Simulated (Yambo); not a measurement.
Yambo run on BeTe (wurtzite, space group P6_3mc, No. 186). The wavefunctions are norm-conserving PBE (stringent potentials; Quantum ESPRESSO, 107 Ry, no spin-orbit coupling) ones on a 3×3×2 mesh (28 occupied bands); a = b = 3.951 Å, c = 6.518 Å, α = β = 90.00°, γ = 120.00°.

Yambo input:

```
rim_cut
HF_and_locXC
RandQpts= 1000000
RandGvec= 1 Ry
EXXRLvcs= 106.6 Ry
VXCRLvcs= 426.4 Ry
% QPkrange
 1 | 1 | 28 | 29 |
 2 | 2 | 28 | 29 |
 5 | 5 | 28 | 29 |
 6 | 6 | 28 | 29 |
%
```

k points by index: 1 = Γ, 2 = A, 5 = K, 6 = H.

The o-*.hf file then holds:

```
#    K-point    Band    Eo [eV]    Ehf [eV]    Vxc [eV]    Vnlxc [eV]
#
    1    28    0.000000    -1.852250    -13.56913    -15.42138
    1    29    2.799278    7.400890    -11.18720    -6.585588
    2    28    -0.727965    -2.808698    -13.01658    -15.09732
    2    29    3.263289    7.969009    -11.07617    -6.370451
    5    28    -2.977938    -5.693740    -11.64718    -14.36298
    5    29    2.266010    6.039218    -8.650672    -4.877463
    6    28    -1.759571    -4.001971    -12.52482    -14.76722
    6    29    3.287686    7.675041    -10.53390    -6.146545
```
Exchange alone, without screening.

Geometry relaxed with PBEsol.

This is not the ordinary phase of the substance; no match was found in the copy of COD used, and its stability was not checked.
